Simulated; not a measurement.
With PBEsol (plane waves, PAW), WN in the hexagonal phase (P-6m2; N on 1a, W on 1d) relaxes to a = 2.841 Å, c = 2.879 Å. N has 6 nearest neighbours from 2.18 Å (trigonal prismatic); W has 6 nearest neighbours from 2.18 Å (trigonal prismatic). Its formation energy from the elements is -272 meV/atom, with no fitted shifts.

Electronic character: metallic (no gap). Gap from PBEsol with spin–orbit coupling: none (metallic).

The bulk modulus is 403 GPa. The relaxed-ion elastic constants in GPa are C11 = 684, C12 = 212, C13 = 282, C33 = 744, C44 = 124. The elastic constants imply a Debye temperature near 509 K. The highest mode at Γ lies at 479 cm⁻¹.

The workflow started from an entry of the Crystallography Open Database (COD), which files this formula under 2 space groups. Whether it is the stable phase at ambient conditions was not checked. The cell was relaxed with PBEsol under the symmetry of its start; whether a distortion lowers the energy is not shown. The run is not spin-polarised. With an odd number of electrons in the cell and no spin polarisation, the count alone makes it a metal. As this level gives no gap, shear constants depend on the k-mesh and smearing (Fermi–Dirac, 0.1 eV here). As this level gives no gap, phonon frequencies hold no LO–TO term and depend on the k-mesh and smearing (Fermi–Dirac, 0.1 eV here). On the denser mesh and wider smearing of the elastic run this cell carries a stress of 0.3 GPa. The references are the lowest solids computed at this level, not always the standard phases (solids in place of the gases). Spin–orbit coupling is left out wherever it is not named.

Potentials: the earlier of the program's two PAW sets. The files were generated under PBE; for other functionals the program regenerates the frozen cores, and for LDA and PBEsol the local potential too.
